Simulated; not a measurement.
Data:

LaN:
```
LaN
1.0
    0.00000     2.77323     2.77323
    2.77323     0.00000     2.77323
    2.77323     2.77323     0.00000
N La
1 1
Direct
  0.25000   0.25000   0.25000
  0.00000   0.00000   0.00000
```

This is the PBEsol-relaxed structure.

Task: All from PBEsol (plane waves, PAW), unless another level is named. Give the electronic dielectric constant ε∞ (DFPT).

Result: 8.46.

Task: And the largest static χ(2) component?

Result: 350 pm/V.

Task: What about the Born charges (a third of the trace)?

Result: N -3.68, La +3.68 e.

Space group F-43m (zinc blende). The start of the workflow was typed in or built on a structure type; neither database checked (COD, Materials Project) lists it. COD files the formula under space group No. 225, so this cell is another polymorph or a model. Its standing as an ambient phase is unchecked. Symmetry was held in the PBEsol relaxation; phonons on a q-mesh show no instability. Spin–orbit coupling is left out wherever it is not named.

Potentials: the later of the program's two PAW sets.
